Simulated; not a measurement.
hypothetical TaGe₂ (fluorite)

```xyz
6
Lattice="0.0000 6.2739 6.2739 3.1369 0.0000 3.1369 3.1369 3.1369 0.0000" Properties=species:S:1:pos:R:3 pbc="T T T"
Ta     0.0000     0.0000     0.0000
Ta     3.1369     3.1369     6.2739
Ge     1.5685     1.5685     1.5685
Ge     1.5685     4.7054     4.7054
Ge     4.7054     4.7054     4.7054
Ge     4.7054     7.8423     7.8423
```

The atoms are displaced by Q × the pattern below (from a DFPT mode at L = (0.5, 0.0, 0.0), largest move 1; Q in Å), at fixed cell. (q is in reciprocal vectors of the primitive cell; the cell shown is doubled to hold the pattern.)

```json
[
 {"atom": "Ta1", "x": "0.490", "y": "-0.490", "z": "-0.490"},
 {"atom": "Ta2", "x": "-0.490", "y": "0.490", "z": "0.490"},
 {"atom": "Ge3", "x": "-0.577", "y": "0.577", "z": "0.577"},
 {"atom": "Ge4", "x": "0.577", "y": "-0.577", "z": "-0.577"},
 {"atom": "Ge5", "x": "0.577", "y": "-0.577", "z": "-0.577"},
 {"atom": "Ge6", "x": "-0.577", "y": "0.577", "z": "0.577"}
]
```

All values below come from PBE (plane waves to 420 eV, PAW, scalar-relativistic). k mesh 13×13×13 (Γ-centred), Fermi-Dirac smearing 0.05 eV. With partly filled bands, energies and forces of such displacements shift with the k mesh and the smearing. Spin-orbit coupling is left out, though Ta is heavy. TaGe2 is run without spin polarisation. TaGe2 was placed on the fluorite prototype; in this space group it isn't among the measured cells at hand, so it is a hypothetical phase, unless it forms under other conditions. TaGe2 was relaxed with its symmetry unable to fall.

At one point of the scan the forces (eV/Å) are:

```tsv
atom	Fx	Fy	Fz
Ta1	0.545	-0.545	-0.545
Ta2	-0.545	0.545	0.545
Ge3	-0.054	0.054	0.054
Ge4	0.169	-0.169	-0.169
Ge5	0.054	-0.054	-0.054
Ge6	-0.169	0.169	0.169
```

Question: Which point is it?
A. Q = 0.660 Å
B. Q = 0.220 Å
C. Q = 0.330 Å
D. Q = 0.440 Å

Answer: B, Q = 0.220 Å

(A displaced cell: forces are minus the slopes of the energy, force constants its curvatures, and phonons follow from these.)
